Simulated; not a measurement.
**How far is this Sc2B3 from the hull?**

Level of theory: DFT PBE, scalar-relativistic, plane waves, PAW. All cells share a 420 eV cutoff and Γ-centred k meshes spaced at most about 0.3 Å⁻¹ (about 0.25 or finer for metals, 2π included). No spin polarisation.

Formation energies are uncorrected and refer to the elements' standard structures at the same level.

All energies are static (0 K, no zero-point motion).

The competitors are the elements and 2 reference phases of this chemical system (from databases or known types: ScB12, ScB2), relaxed at the same level; other known phases may be missing.

The candidate was reached from: Co3Ge2 type (P-6m2).

```cif
data_structure
_symmetry_space_group_name_H-M 'P 1'
_symmetry_Int_Tables_number 1
_cell_length_a 3.9305
_cell_length_b 3.9305
_cell_length_c 4.7350
_cell_angle_alpha 90.000
_cell_angle_beta 90.000
_cell_angle_gamma 120.000
_cell_volume 63.35
loop_
_atom_site_label
_atom_site_type_symbol
_atom_site_fract_x
_atom_site_fract_y
_atom_site_fract_z
_atom_site_occupancy
Sc1 Sc 0.00000 0.00000 0.00000 1
Sc2 Sc 0.33333 0.66667 0.50000 1
B1 B 0.66667 0.33333 0.17804 1
B2 B 0.66667 0.33333 0.82196 1
B3 B 0.00000 0.00000 0.50000 1
```

Question: Into what would it decompose?

Answer: Its formation energy is 0.134 eV/atom. The lowest competing mixture at this composition is this:

```
phase       space group   source  share of atoms  ΔE_f (eV/atom)
   Sc                 -  element          0.1000           0.000
 ScB2  P6/mmm (No. 191)      COD          0.9000          -0.843
```

The mixture lies at -0.759 eV/atom, and the candidate lies 0.89 eV/atom above it. The candidate matches no cell in the subsets of the Crystallography Open Database and the Materials Project at hand. A phase this far over the hull is unlikely to be made. It holds B–B pairs (shortest 1.69 Å).
